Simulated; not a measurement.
**LiAu4Se4Cl4O12: field gradients at two levels of theory**

Cell: a Materials Project structure (computed, not necessarily an observed phase), taken as it stands.

```yaml
crystal:
  lattice:
    - [4.78507, 0.00000, 0.00000]
    - [0.49267, 10.08380, 0.00000]
    - [0.55308, 1.50020, 10.79599]
  atoms:
    - { symbol: Li, position: [0.56398, 0.79196, 0.04260] }
    - { symbol: Se, position: [0.77311, 0.85800, 0.28846] }
    - { symbol: Se, position: [0.13028, 0.71297, 0.87915] }
    - { symbol: Se, position: [0.81096, 0.29119, 0.10359] }
    - { symbol: Se, position: [0.28453, 0.13275, 0.73652] }
    - { symbol: Au, position: [0.02659, 0.58591, 0.17584] }
    - { symbol: Au, position: [0.98848, 0.00008, 0.00598] }
    - { symbol: Au, position: [0.97348, 0.41141, 0.81888] }
    - { symbol: Au, position: [0.03175, 0.99934, 0.50576] }
    - { symbol: Cl, position: [0.30254, 0.49457, 0.66989] }
    - { symbol: Cl, position: [0.69390, 0.51297, 0.32765] }
    - { symbol: Cl, position: [0.28204, 0.18917, 0.44667] }
    - { symbol: Cl, position: [0.78525, 0.80740, 0.56752] }
    - { symbol: O, position: [0.67171, 0.93112, 0.13998] }
    - { symbol: O, position: [0.68439, 0.34085, 0.95674] }
    - { symbol: O, position: [0.07156, 0.76407, 0.24658] }
    - { symbol: O, position: [0.07387, 0.17017, 0.08106] }
    - { symbol: O, position: [0.07356, 0.40420, 0.11362] }
    - { symbol: O, position: [0.87944, 0.82992, 0.92492] }
    - { symbol: O, position: [0.29177, 0.66409, 0.02160] }
    - { symbol: O, position: [0.97603, 0.22965, 0.75808] }
    - { symbol: O, position: [0.95034, 0.99398, 0.32485] }
    - { symbol: O, position: [0.88479, 0.59309, 0.87868] }
    - { symbol: O, position: [0.33276, 0.04727, 0.88369] }
    - { symbol: O, position: [0.11565, 0.00013, 0.68503] }
```

Atoms are numbered from 1 in the order listed; like atoms form one site, named after its first atom.

First run. Computed with an electronic-structure code: DFT, PBE, plane waves and PAW, scalar-relativistic, 420 eV cutoff, Γ-centred 6×3×3 k-points, Fermi–Dirac smearing 0.05 eV.

| site | atom | V_zz (10²¹ V/m²) | η |
| --- | --- | --- | --- |
| Se2 | 2 | -29.3 | 0.17 |
| Se3 | 3 | -30.9 | 0.16 |
| Se4 | 4 | -30.5 | 0.12 |
| Se5 | 5 | -29.4 | 0.05 |
| Au6 | 6 | -3.32 | 0.68 |
| Au7 | 7 | 5.40 | 0.33 |
| Au8 | 8 | 9.20 | 0.77 |
| Au9 | 9 | 11.47 | 0.90 |
| Cl11 | 11 | 29.9 | 0.05 |
| Cl13 | 13 | 27.4 | 0.14 |
| O16 | 16 | 14.01 | 0.98 |
| O18 | 18 | 15.37 | 0.94 |
| O20 | 20 | 13.39 | 0.73 |
| O21 | 21 | -14.71 | 1.00 |

Second run. The same atoms and settings, except that the functional is r2SCAN, the cutoff is 500 eV and the mesh is 7×4×3.

(1) What does the second run give?

Results:

(1) 

```tsv
site	atom	V_zz	η	change of V_zz
Se2	2	-31.3	0.16	-2.00
Se3	3	-32.9	0.16	-1.96
Se4	4	-32.4	0.10	-1.93
Se5	5	-31.4	0.03	-1.98
Au6	6	5.90	0.16	–
Au7	7	9.68	0.27	+4.28
Au8	8	6.07	0.69	-3.13
Au9	9	8.23	0.35	-3.24
Cl11	11	29.3	0.06	-0.62
Cl13	13	26.8	0.11	-0.53
O16	16	14.63	0.96	+0.62
O18	18	15.90	0.94	+0.53
O20	20	14.09	0.69	+0.70
O21	21	15.22	1.00	–
```

The largest change of V_zz along a kept axis is on Au7, from 5.40 to 9.68. In per cent, |V_zz| changes by +6 to +7 on Se, -34 to +79 on Au, -2 on Cl, +3 to +5 on O (all sites that start above 2, bar those whose gradient vanishes or changes sign or whose main axis turns by over 40°). Where |V_zz| stays above 0.1 and the axes keep their order, η moves most on Au9, from 0.90 to 0.35. On O21, Au6 the largest principal value lies along another axis in the second run, so the two V_zz can't be compared directly. The table leaves out 11 of the 25 sites, with |V_zz| up to 29.45; their tensors move by 0.84 at most along any direction. The statements above cover all sites.

Spin–orbit coupling is left out, which by the program's warning shifts gradients at and beside heavy atoms such as Au by some per cent, and by up to a factor of two.
For the first run: With these PAW files V_zz is typically within 2 to 3 % of all-electron values, but misses above 10 % occur on Li.
For the second run: The largest force is 1.1 eV/Å, so the atoms aren't at the calculated equilibrium and relaxing them would move these values. With these PAW files V_zz is typically within 2 to 3 % of all-electron values, but misses above 10 % occur on Au, Li.

Cost: of two timed runs behind this (inputs of 25 atoms), the shorter needed 8.1 min of wall time and the longer 21 min, on 2 threads of Arm Neoverse N1. Launch command: `dft run input.yaml --threads 2 --pin off --max-ram 5120MiB --backend cpu --events-out ev --progress --plain --runs-dir out`. The hosts were shared with other jobs. The program was a development build.
